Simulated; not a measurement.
Fe₃Ge₂:
```cif
data_Fe3Ge2
_chemical_formula_sum 'Fe3 Ge2'
_space_group_name_H-M_alt 'P 1'
_space_group_IT_number 1
_cell_length_a 4.03360
_cell_length_b 4.03360
_cell_length_c 4.97379
_cell_angle_alpha 90.000
_cell_angle_beta 90.000
_cell_angle_gamma 120.000
loop_
_space_group_symop_operation_xyz
  'x, y, z'
loop_
_atom_site_label
_atom_site_type_symbol
_atom_site_fract_x
_atom_site_fract_y
_atom_site_fract_z
_atom_site_occupancy
Fe1 Fe 0.66667 0.33333 0.31775 1
Fe2 Fe 0.33333 0.66667 0.68225 1
Fe3 Fe 0.00000 0.00000 0.50000 1
Ge1 Ge 0.66667 0.33333 0.81359 1
Ge2 Ge 0.33333 0.66667 0.18641 1
```
The run started spin-polarised and ended ferromagnetic.

Relaxed with r²SCAN.

**Question.** Which orbitals make up the states near the Fermi level at the r²SCAN level (PAW)?

**Answer.** Within 0.5 eV of the Fermi level: Fe 3d 76 %, Ge 4p 14 %. Projections are on Löwdin-orthogonalised atomic valence shells; empty p or d shells of many metals are not among them.

**Question.** Tabulate the density of states.

**Answer.** States/eV per cell of 5 atoms, in 0.25 eV bins, energy from the Fermi level.

```tsv
E (eV)	total	Fe 3d	Ge 4p	Fe 4s
-7.85	0.00	0.00	0.00	0.00
-7.60	0.00	0.00	0.00	0.00
-7.35	0.00	0.00	0.00	0.00
-7.10	0.00	0.00	0.00	0.00
-6.85	0.00	0.00	0.00	0.00
-6.60	0.17	0.03	0.09	0.04
-6.35	1.06	0.23	0.56	0.22
-6.10	1.88	0.52	0.92	0.34
-5.85	2.31	0.76	1.06	0.34
-5.60	2.60	0.80	1.25	0.37
-5.35	2.01	0.68	0.92	0.24
-5.10	2.37	1.26	0.78	0.19
-4.85	2.70	1.64	0.78	0.16
-4.60	3.87	2.40	1.05	0.28
-4.35	3.82	2.41	1.07	0.21
-4.10	4.34	3.05	0.99	0.17
-3.85	5.35	4.03	1.03	0.17
-3.60	7.35	5.83	1.21	0.15
-3.35	6.63	4.71	1.60	0.14
-3.10	4.16	2.61	1.23	0.18
-2.85	4.62	3.71	0.70	0.10
-2.60	9.06	8.11	0.66	0.11
-2.35	9.20	8.20	0.68	0.16
-2.10	6.37	5.43	0.61	0.16
-1.85	5.54	4.48	0.73	0.10
-1.60	6.06	4.94	0.74	0.10
-1.35	4.08	3.15	0.57	0.11
-1.10	3.44	2.47	0.70	0.08
-0.85	3.25	2.38	0.59	0.08
-0.60	3.60	2.78	0.49	0.09
-0.35	3.96	3.15	0.44	0.11
-0.10	2.42	1.77	0.37	0.08
0.15	2.18	1.61	0.34	0.06
0.40	2.84	2.13	0.40	0.08
0.65	2.69	1.82	0.53	0.10
0.90	2.82	1.91	0.53	0.10
1.15	3.16	2.10	0.56	0.13
1.40	4.13	3.21	0.52	0.09
1.65	6.79	5.68	0.55	0.11
1.90	5.27	4.31	0.55	0.08
2.15	4.70	3.58	0.67	0.10
2.40	2.17	1.10	0.66	0.10
2.65	3.04	1.60	0.90	0.11
2.90	2.29	1.03	0.81	0.09
3.15	1.83	0.66	0.77	0.10
3.40	1.75	0.58	0.80	0.09
3.65	1.89	0.58	0.91	0.10
3.90	1.53	0.38	0.82	0.09
4.15	1.41	0.32	0.77	0.10
4.40	1.46	0.33	0.67	0.19
4.65	1.62	0.32	0.70	0.27
```

Space group P-3m1. The workflow started from a Materials Project entry (that database holds measured and hypothetical structures alike); the Crystallography Open Database copy checked does not list it. Its standing as an ambient phase is unchecked. The r²SCAN relaxation kept the symmetry of its start; whether a distortion lowers the energy is not shown. Magnetic state: ferromagnetic, chosen from 5 collinear starts compared on coarse meshes (ties went to the first, and starts can fall back to one state), not a proven ground state. Other orbital occupations within this spin state were not tried. For itinerant 3d metals, meta-GGAs of the SCAN family and hybrids are commonly reported to give too large moments. Scalar-relativistic: spin–orbit coupling is off unless named, which matters more the heavier the elements.

Potentials: the later of the program's two PAW sets.
